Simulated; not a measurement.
# CmNi3 in the AuCu3-type structure

Method: PBE, scalar-relativistic; collinear spin; PAW, 420 eV, Γ-centred 8×8×4 mesh, 0.05 eV Gaussian smearing; PAW files: the program's generated set soft_2.

```xyz
8
Lattice="3.8824 0.0000 3.8824 0.0000 3.8824 3.8824 0.0000 0.0000 7.7647" Properties=species:S:1:pos:R:3 pbc="T T T"
Cm    0.0000    0.0000    0.0000
Ni    0.0000    1.9412    1.9412
Ni    1.9412    1.9412    7.7647
Ni    1.9412    0.0000    1.9412
Cm    0.0000    0.0000    3.8824
Ni    0.0000    1.9412    5.8236
Ni    1.9412    1.9412    3.8824
Ni    1.9412    0.0000    5.8236
```

This is a trial structure made by placing the elements on a prototype's sites, so it needn't be the stable form.

Magnetic state: antiferromagnetic, site spin moments Cm 6.45, -6.45 μB.

Which orbitals carry the states at the Fermi level, and how many states are there?

Within 0.1 eV of it: Ni 3d 85 % (shares among the projected shells; no valence p shell of Ni is among them). The Fermi level sits on a steep edge: the density of states is 24.2, 10.6 and 3.1 states/eV per cell at −0.1, 0 and +0.1 eV.

Density of states (tetrahedra, averaged over 0.3 eV; states/eV per cell of 8 atoms; energy in eV from the Fermi level):

```csv
E (eV),DOS
-7.30,0.0
-7.00,0.1
-6.70,0.3
-6.40,0.4
-6.10,0.5
-5.80,0.6
-5.50,0.7
-5.20,0.9
-4.90,1.2
-4.60,1.3
-4.30,1.5
-4.00,1.9
-3.70,5.5
-3.40,5.6
-3.10,10.0
-2.80,6.8
-2.50,22.8
-2.20,23.7
-1.90,27.5
-1.60,16.9
-1.30,28.8
-1.00,40.0
-0.70,29.5
-0.40,22.9
-0.10,18.5
0.20,2.1
0.50,1.2
0.80,0.7
1.10,0.6
1.40,0.6
1.70,14.4
2.00,14.1
2.30,31.3
2.60,13.8
2.90,5.7
3.20,6.9
3.50,4.1
3.80,2.5
4.10,1.5
4.40,1.6
4.70,1.6
5.00,1.5
5.30,1.4
5.60,1.3
5.90,1.1
```

Without a U the 5f levels of Cm lie too near the Fermi level, so their share of the states there, and what hangs on it, is overstated. For elements this heavy, spin–orbit coupling would shift levels and gaps; it isn't included here. The run wasn't fully tested for a lower electronic state. Site moments are of spin, integrated over atomic spheres.

Time and hardware: the run behind this (8 atoms in its input, 2 SCF iterations) took 4.9 min on 2 threads (processor not recorded). The program was a development build.
